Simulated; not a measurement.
CoP (CsCl type, Pm-3m) at seven volumes, plane-wave PAW PBEsol, scaled uniformly. One row is withheld.

```
V (Å³/atom)  P (GPa)
-----------  -------
9.642          25.67
9.960          15.43
10.278          7.08
10.596          0.00
10.914             ?
11.231        -11.28
11.549        -15.50
```

Q: Fit the shown pressures and predict the withheld one.

A: P = (3/2)B₀(x^(7/2) − x^(5/2))[1 + (3/4)(B′ − 4)(x − 1)] with x = (V₀/V)^(2/3). Least squares on the six rows gives V₀ = 10.592 Å³/atom, B₀ = 219 GPa, B′ = 4.64. At V = 10.914, x = 0.9802 and P = -6.12 GPa. The run itself gave -6.09 GPa.

The cell is a constructed one: a structure type filled with these elements; neither database checked (COD, Materials Project) lists it. COD files the formula under space group No. 62, so this cell is another polymorph or a model. Its standing as an ambient phase is unchecked. The PBEsol relaxation kept the symmetry of its start; of distortions, only those at the zone centre were tested. The workflow began spin-polarised and lost its moments.

Potentials: the earlier of the program's two PAW sets. The files were generated under PBE; for other functionals the program regenerates the frozen cores, and for LDA and PBEsol the local potential too.
